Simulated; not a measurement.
Ga2Cu:
```cif
data_CuGa2
_chemical_formula_sum 'Ga2 Cu1'
_space_group_name_H-M_alt 'P4/mmm'
_space_group_IT_number 123
_space_group_name_Hall '-P 4 2'
_cell_length_a 2.85635
_cell_length_b 2.85635
_cell_length_c 5.85356
_cell_angle_alpha 90.000
_cell_angle_beta 90.000
_cell_angle_gamma 90.000
loop_
_atom_site_label
_atom_site_type_symbol
_atom_site_symmetry_multiplicity
_atom_site_Wyckoff_symbol
_atom_site_fract_x
_atom_site_fract_y
_atom_site_fract_z
_atom_site_occupancy
Ga1 Ga 2 h 0.50000 0.50000 0.28381 1
Cu1 Cu 1 a 0.00000 0.00000 0.00000 1
```

Relaxed with PBE (plane waves, PAW). Indices refer to the conventional cell of P4/mmm, a = b = 2.8564 Å, c = 5.8536 Å, α = β = γ = 90.00°.

Q: Simulate the powder diffraction pattern (neutron, λ = 1.5401 Å; lines above 1 %) up to 2θ = 90°.

A: Simulated powder pattern, neutron, λ = 1.5401 Å (kinematic, ideal powder, no thermal factors, coherent scattering alone; the 30 strongest lines at most, above 1 %, up to 2θ = 90°):

```csv
2θ (°),d (Å),I/Imax (%),hkl
15.12,5.854,9.4,(001)
30.51,2.927,3.5,(002)
31.28,2.856,10,(100)
34.91,2.567,40,(101)
44.26,2.044,100,(102)
44.82,2.020,55,(110)
46.49,1.951,14,(003)
47.57,1.909,4.3,(111)
55.19,1.662,4.9,(112)
63.50,1.463,9.5,(004)
65.26,1.428,30,(200)
66.56,1.403,32,(113)
67.42,1.387,2.5,(201)
73.73,1.284,3.2,(202)
74.15,1.277,4.8,(210)
76.20,1.248,23,(211)
81.05,1.185,28,(114)
82.26,1.171,81,(212)+(005)
83.85,1.152,24,(203)
```

The workflow started from an entry of the Crystallography Open Database (COD). Its standing as an ambient phase is unchecked. The cell was relaxed with PBE under the symmetry of its start; its stability against distortions is not shown here. The run is not spin-polarised. Axis ratios of metals converge slowly with the k-mesh, so a and c are less sure than the volume.

Potentials: the later of the program's two PAW sets.
